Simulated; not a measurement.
**Mixing Yb and La in the structure of YbFe2**

All numbers are calculated (PBE, collinear spin, no spin-orbit coupling; PAW set soft_2, 420 eV, k-mesh 4×4×4), not measured.

End member YbFe2, relaxed:

```cif
data_structure
_symmetry_space_group_name_H-M 'P 1'
_symmetry_Int_Tables_number 1
_cell_length_a 5.0727
_cell_length_b 5.0727
_cell_length_c 7.1739
_cell_angle_alpha 90.000
_cell_angle_beta 90.000
_cell_angle_gamma 90.000
_cell_volume 184.60
loop_
_atom_site_label
_atom_site_type_symbol
_atom_site_fract_x
_atom_site_fract_y
_atom_site_fract_z
_atom_site_occupancy
Yb1 Yb 0.00000 0.50000 0.25000 1
Yb2 Yb 0.50000 0.00000 0.75000 1
Yb3 Yb 0.00000 0.00000 0.50000 1
Yb4 Yb 0.50000 0.50000 0.00000 1
Fe1 Fe 0.00000 0.25000 0.87500 1
Fe2 Fe 0.50000 0.75000 0.37500 1
Fe3 Fe 0.00000 0.75000 0.87500 1
Fe4 Fe 0.50000 0.25000 0.37500 1
Fe5 Fe 0.25000 0.50000 0.62500 1
Fe6 Fe 0.75000 0.00000 0.12500 1
Fe7 Fe 0.75000 0.50000 0.62500 1
Fe8 Fe 0.25000 0.00000 0.12500 1
```

The end members, relaxed in this structure: Yb: 15.38 Å³ an atom; La: 17.32 Å³ an atom. The 4 Yb sites of a small cell are then shared in one or more ways, and cell and atoms relax.

Question: What does mixing cost, and does the volume follow the mean of the end members?

Answer: 

```csv
sites taken,mixing energy (meV a mixed site),volume (Å³ an atom),volume over the mean of the ends (%),moment (μB)
"1 Yb, 3 La",-47,17.00,1.0,15.6
"2 Yb, 2 La",-78,16.61,1.6,16.8
"3 Yb, 1 La",-45,16.05,1.1,16.1
```

Every mixed cell lies below the line between these two end members. The end members were relaxed in their own small cells and meshes; in the cell and mesh used here they stand at 0.62 and 0.40 GPa, the mixed cells at up to 0.10 GPa, so excess volumes under about 1 % aren't settled.

One relaxed mixed cell (LaYb3Fe8):

```
mixed
1.0
     0.0026   -3.6448    3.6388
     0.0018    3.6491    3.6431
    -7.2509    0.0008   -0.0044
Yb La Fe
3 1 8
Direct
  0.0011 0.5026 0.2511
  0.0010 0.0027 0.4993
  0.5010 0.5027 0.0028
  0.5012 0.0025 0.7511
  0.0011 0.2583 0.8800
  0.5010 0.7484 0.3712
  0.0011 0.7473 0.8800
  0.5009 0.2569 0.3712
  0.2458 0.5026 0.6220
  0.7553 0.0027 0.1309
  0.7567 0.5027 0.6222
  0.2467 0.0027 0.1309
```

Caveats: 4f shell without a U, which puts 4f levels too near the Fermi level; open f or d shells may hold a state above the lowest; a small cell repeats its arrangement periodically, so this isn't a truly random crystal; the end members kept the symmetry of the structure while the mixed cells were free to distort, which can lower these; an end member made by putting another element on the site need not exist, and other phases weren't compared.

Wall-clock times, where recorded: PBE single point (2 runs, 12 atoms), 18 to 48 s each; PBE cell relaxation (5 runs, 6 to 12 atoms), 20 s to 6.4 min each. They ran on 8 threads of Arm Neoverse V1. Launch command: `dft run input.yaml --threads 8 --pin off --max-ram 14336MiB --backend cpu --events-out ev --progress --plain --runs-dir out`. Each time covers all that its run computed. The hosts were shared with other jobs. The program was a development build.
